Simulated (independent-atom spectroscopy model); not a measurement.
Simulated: angle-resolved photoelectron peak ratio of a uniform film on a substrate, with effective attenuation lengths from TPP-2M inelastic mean free paths (nominal band gaps) corrected for elastic scattering by the single-scattering albedo, Dirac-Hartree-Slater cross sections, magic-angle geometry in the dipole approximation. Angles are from the surface normal. Film InSb (5.11 g/cm³) on Si (2.33 g/cm³), photon energy 1486.7 eV, peaks Sb 3d5/2 (film) and Si 2s (substrate).

Attenuation lengths: 2.02 nm for the film peak in the film, 2.68 nm for the substrate peak in the film and 2.75 nm in the substrate.

Q: The model is R = R∞·[1 − exp(−d/(L_f cos θ))]/exp(−d/(L_s cos θ)), with L_f and L_s the lengths of the film and substrate peaks in the film, and R∞ = 3.226 the ratio of the two bulk signals. How thick is the film?

```
emission angle (°)  film/substrate ratio
                 0                  7.24
                10                  7.42
                20                  7.98
                30                  9.10
                40                  11.2
                45                  12.9
                50                  15.5
                55                  19.5
```

A: d = 2.9 nm. At normal emission 1 − exp(−d/L_f) = 0.761 and exp(−d/L_s) = 0.339, which gives R ≈ 7.24.
